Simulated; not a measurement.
**Data sheet: FeB (DFT)**

FeB:
```cif
data_B2Fe2
_chemical_formula_sum 'Fe2 B2'
_space_group_name_H-M_alt 'P 1'
_space_group_IT_number 1
_cell_length_a 4.02910
_cell_length_b 4.02910
_cell_length_c 2.94567
_cell_angle_alpha 90.000
_cell_angle_beta 90.000
_cell_angle_gamma 137.948
loop_
_space_group_symop_operation_xyz
  'x, y, z'
loop_
_atom_site_label
_atom_site_type_symbol
_atom_site_fract_x
_atom_site_fract_y
_atom_site_fract_z
_atom_site_occupancy
Fe1 Fe 0.85716 0.14284 0.75000 1
Fe2 Fe 0.14284 0.85716 0.25000 1
B1 B 0.56935 0.43065 0.75000 1
B2 B 0.43065 0.56935 0.25000 1
```
The run is spin-polarised; directions of the spins, atom by atom: ↑ ↑ 0 0.

Space group Cmcm (No. 63); conventional cell a = 2.8912 Å, b = 7.5217 Å, c = 2.9457 Å, α = 90.00°, β = 90.00°, γ = 90.00°.

Method: PBE in a plane-wave PAW code. Structure relaxed to zero pressure with the same functional. Other levels are named where they apply.

Cell and energy:

- Volume per atom = 8.01 Å³
- Density = 6.91 g/cm³
- Formation energy from the elements (no fitted shifts) = -0.38 eV/atom

Electronic structure:

Electronic character: metallic (no gap)
Density of states at the Fermi level: 0.76 states/eV per atom (mean over ±0.08 eV)

Magnetism:

- Magnetic order = ferromagnetic
- Net moment = 0.70 μB per atom

The workflow started from a Materials Project entry (that database holds measured and hypothetical structures alike); the Crystallography Open Database copy checked does not list it. COD files the formula under space group No. 62. Its standing as an ambient phase is unchecked. The cell was relaxed with PBE under the symmetry of its start; whether a distortion lowers the energy is not shown. The final state is ferromagnetic, chosen from 5 collinear starts compared on coarse meshes (ties went to the first, and starts can fall back to one state), not a proven ground state. Point labels and valley counts follow the cell and symmetry of the run, lower than the named group. The references are the lowest solids computed at this level, not always the standard phases.

Potentials: the later of the program's two PAW sets.
